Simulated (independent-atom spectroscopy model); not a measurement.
Dy₃NbO₇: X-ray fluorescence

Material: Dy₃NbO₇, density 7.583 g/cm³ (from a DFT-relaxed cell). Calculated with the Sherman equation for a thick sample under monochromatic light: primary fluorescence only, ideal detector. Only a fixed set of main lines is modelled (Kα, Kβ; from Sc Lℓ, Lη, Lα, Lβ1-4,6,15, Lγ1-3; from Gd Mα and Mβ, which are rough), and Siegbahn partners within 80 eV are merged at their weighted mean. Lines under 1 keV or 0.3 % are left out.

Input settings:

```yaml
task: "xrf"
elements: ["Dy", "Nb", "O"]
counts: [3, 1, 7]
density: 7.583   # g/cm^3
photon_energy: 8.048   # keV
incidence_angle: 45   # deg
take_off_angle: 45   # deg
```

Conditions: 8.048 keV photons, incidence 45°, take-off 45° from the surface.

```
energy (keV)  assignment  relative intensity  depth (μm)
       1.291    Dy Mα1,2                 1.0        0.46
       5.743       Dy Lℓ                 3.7         1.9
       6.491    Dy Lα1,2               100.0         2.2
       7.374      Dy Lβ6                 1.1         2.5
       7.636   Dy Lβ2,15                19.8         2.5
```

The depth is the 1/e sampling depth of each line in this geometry.

No peak is listed for Nb, O: its lines are not excited, lie outside the range or fall under the cut.
